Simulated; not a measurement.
Input file:

```yaml
crystal:
  lattice:
    - [0.019051865, 3.4008309009, 3.8254466051]
    - [3.6331760593, 0.019051865, 3.8254466051]
    - [3.6522279243, 3.4198827659, 0.0]
  atoms:
    - { symbol: "Y", position: [-0.0033720144, -0.0033720144, 0.0033720144] }
    - { symbol: Mg, position: [0.2607548099, 0.2607548099, 0.2392451901] }
    - { symbol: Mg, position: [0.5039231443, 0.5039231443, 0.4960768557] }
    - { symbol: Mg, position: [0.7386940603, 0.7386940603, 0.7613059397] }
basis:
  ecutwfc: 420
kpoints:
  mp_grid: { grid: [10, 10, 10] }
hamiltonian:
  xc: pbe
scf:
  occupations: { method: gaussian, width: 0.1 }
output:
  forces: true
  stress: true
  eigenvalues: true
  populations: true
```

Run as
```bash
dft run input.yaml --threads 1 --pin off --max-ram 1331MiB --backend cpu --events-out ev --progress --plain --runs-dir out
```

These are results of DFT PBE, scalar-relativistic, plane waves, PAW, not measurements.

From the run's log, abridged:

```
Pseudopotentials: kind: paw
Pseudopotential: Y, paw, valence charge 11, recommended cutoff 420 eV (normal)
Pseudopotential: Mg, paw, valence charge 10, recommended cutoff 420 eV (normal)
Functional definition: PBE
Crystal: 4 atoms, lattice volume = 94.530 Å³
Basis set: ecut = 420 eV, 1851 PW (Γ), exchange–correlation on 72×72×72 points (8 copies of the dense FFT grid, shifted against one another)
Bands: 25, of which v1, the nominal top of the filled ones, is band 21 counted from 1 (20 counted from 0)
Symmetry: 2 space group operations
Space group: C2 (ITA 5), of the structure as read, at distance tolerance 4.6e-5 Å
k-points: 282 of 1000 (time reversal used)
Initial density: superposition of atomic densities (neutral atoms: chi_scale 0, normalization atom), corrected by the library's trained network
Initial wavefunctions: pseudopotential atomic-orbital guess
Functional: x = pbe(κ = 0.804, μ = 0.21951497), c = pbe(β = 0.06672455)
SCF iter   1: F=—  HF=-9620.326063 eV  |F-HF|=—  |Δ(HF+E_count)|=         —  Δρ=1.91e-3  dr2=9.38e-3  ethr=1.77e-3  ⟨swp⟩=5.7  Hψ=30193  notcnv=0
SCF iter   2: F=—  HF=-9620.324147 eV  |F-HF|=—  |Δ(HF+E_count)|=   1.92e-3  Δρ=1.14e-3  dr2=3.37e-3  ethr=2.29e-5  ⟨swp⟩=1.3  Hψ=9784  notcnv=0
SCF iter   3: F=—  HF=-9620.323261 eV  |F-HF|=—  |Δ(HF+E_count)|=   8.86e-4  Δρ=2.07e-4  dr2=6.86e-5  ethr=8.22e-6  ⟨swp⟩=2.0  Hψ=8371  notcnv=0
SCF iter   4: F=—  HF=-9620.323241 eV  |F-HF|=—  |Δ(HF+E_count)|=   2.03e-5  Δρ=7.02e-5  dr2=4.79e-6  ethr=1.67e-7  ⟨swp⟩=3.0  Hψ=12984  notcnv=0
SCF iter   5: F=—  HF=-9620.323239 eV  |F-HF|=—  |Δ(HF+E_count)|=   1.50e-6  Δρ=2.15e-5  dr2=5.80e-7  ethr=1.17e-8  ⟨swp⟩=2.8  Hψ=13076  notcnv=0
SCF iter   6: F=-9620.323239 eV  HF=-9620.323239 eV  |F-HF|=5.50e-9  |Δ(HF+E_count)|=   1.18e-7  Δρ=3.94e-6  dr2=1.74e-8  ethr=2.44e-10  ⟨swp⟩=5.4  Hψ=26723  notcnv=0
SCF 1 converged in 6 iterations: F = -9620.323239 eV  dr2 = 1.74e-8
SCF converged after 6 iterations
Free energy (F): -9620.323239 eV
Harris-Foulkes:  -9620.323239 eV  (|F-HF|=5.50e-9)
Internal energy: -9620.312873 eV  (E = F + TS)
E sigma→0 (E₀):  -9620.318056 eV
Entropy (-TS):   -0.010366 eV (-2.592 meV/atom)
Fermi energy:    7.451890 eV
--- Per-component energies (eV) ---
  E_band       = -1153.372326
  E_kinetic    = 531.576817
  E_local      = -5387.817987  (includes V_loc(G=0)·N_el)
  E_nonlocal   = 337.096324
  E_hartree    = 1906.077738
  E_xc         = -259.582910
  E_vxc        = -310.407808  (∫ρ·V_xc dr)
  E_paw        = -3702.007094  (= ΣΔE_a)
  E_vpaw       = -135.970062  (= ΣTr[D̂ρ^β])
  E_aug_tail   = -0.000006  (compensation charges beyond the density's cutoff)
  E_ewald      = -3045.655754
  E_smearing   = -0.010366  (= −TS)
--- Forces (eV/Å), atoms counted from 1 ---
  atom   1  Y      0.00000000     0.00000000     0.14359366
  atom   2  Mg     0.00000000     0.00000000    -0.36644804
  atom   3  Mg     0.00000000     0.00000000    -0.09107956
  atom   4  Mg     0.00000000     0.00000000     0.31393457
--- Stress (GPa, compression-positive) ---
        1.476443      -1.341300       0.000000
       -1.341300       4.145567       0.000000
        0.000000       0.000000       0.494549
  P = ⅓ Tr σ = 2.0389 GPa (20.389 kbar)
--- Band table (eV; the first three rows and the last of 282) ---
  k-point 0: bands = ["-68.1519", "-68.0702", "-68.0694", "-35.4314", "-34.9068", "-34.9045", "-34.9028", "-34.8316", "-34.8259", "-34.8249", "-34.8227", "-34.8216", "-34.8153", "-15.4879", "-15.4635", "-15.4383", "1.0107", "6.7722", "6.8090", "6.8184", "8.0226", "8.4523", "9.2841", "9.3790", "9.7075"]
  k-point 1: bands = ["-68.1519", "-68.0702", "-68.0694", "-35.4315", "-34.9068", "-34.9045", "-34.9029", "-34.8315", "-34.8260", "-34.8248", "-34.8228", "-34.8214", "-34.8155", "-15.4885", "-15.4638", "-15.4393", "1.1068", "6.4985", "6.7729", "6.8506", "7.8929", "8.2577", "9.2048", "9.6286", "9.9631"]
  k-point 2: bands = ["-68.1519", "-68.0702", "-68.0694", "-35.4318", "-34.9069", "-34.9045", "-34.9029", "-34.8311", "-34.8263", "-34.8245", "-34.8229", "-34.8208", "-34.8160", "-15.4902", "-15.4647", "-15.4419", "1.3909", "5.7920", "6.6767", "6.9325", "7.8324", "8.0249", "8.8493", "10.1966", "10.3527"]
  k-point 281: bands = ["-68.1519", "-68.0702", "-68.0694", "-35.4334", "-34.9059", "-34.9052", "-34.9034", "-34.8309", "-34.8261", "-34.8234", "-34.8226", "-34.8203", "-34.8160", "-15.5028", "-15.4668", "-15.4431", "3.4940", "3.7077", "5.5903", "6.8675", "7.0916", "7.6389", "8.8951", "9.2378", "9.2532"]
--- Löwdin populations: 4 sites ---
  site symbol q [e]
     0      Y     12.3366
     1     Mg      9.1420
     2     Mg      9.0753
     3     Mg      9.1421
  spilling = 0.031805 (of n_electrons = 41.000000)
```

The run converged.

Timing: the PBE single point behind this (4 atoms in its input) needed 2.2 min of wall time on one thread (processor not recorded). The program was a development build.
